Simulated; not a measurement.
W₂NO₂:
```
CELL_PARAMETERS angstrom
      2.84789     0.00000     0.00000
     -1.42394     2.46634     0.00000
      0.00000     0.00000    37.00000
ATOMIC_POSITIONS crystal
  O  0.00000 0.00000 0.42897
  W  0.66667 0.33333 0.46130
  N  0.00000 0.00000 0.50000
  W  0.33333 0.66667 0.53870
  O  0.00000 0.00000 0.57103
```
Free-standing layer in the xy plane with vacuum along z and no interaction between images.

Relaxed with r²SCAN+D4. Special points in fractions of this cell's reciprocal vectors: Γ (0.000, 0.000, 0.000); M (0.500, 0.000, 0.000); K (0.333, 0.333, 0.000).

Q: List the band energies nearest the Fermi level at these points for DFT-r²SCAN+D4 with PAW potentials.

A: In eV from the Fermi level; about four levels below and three above (degenerate sets whole), none deeper than 8.9 eV; points with the same levels are listed once.

| k | below | above |
|---|---|---|
| Γ | -2.24 -1.59 -1.59 -1.32 | 1.14 1.14 1.34 1.34 |
| M | -5.61 -5.53 -3.61 -2.40 | 0.73 1.56 1.91 |
| K | -6.57 -6.02 -2.84 -2.84 | 0.28 0.28 1.58 |

Space group P-3m1 (M2XT2 MXene (hcp sites)-type). The layer was typed in or built on a layer type; whether it exists free-standing was not checked. The r²SCAN+D4 relaxation kept the symmetry of its start; whether a distortion lowers the energy is not shown. The workflow began spin-polarised and lost its moments. No Hubbard U is applied. Scalar-relativistic: spin–orbit coupling is off unless named, which matters more the heavier the elements.

Potentials: the later of the program's two PAW sets.
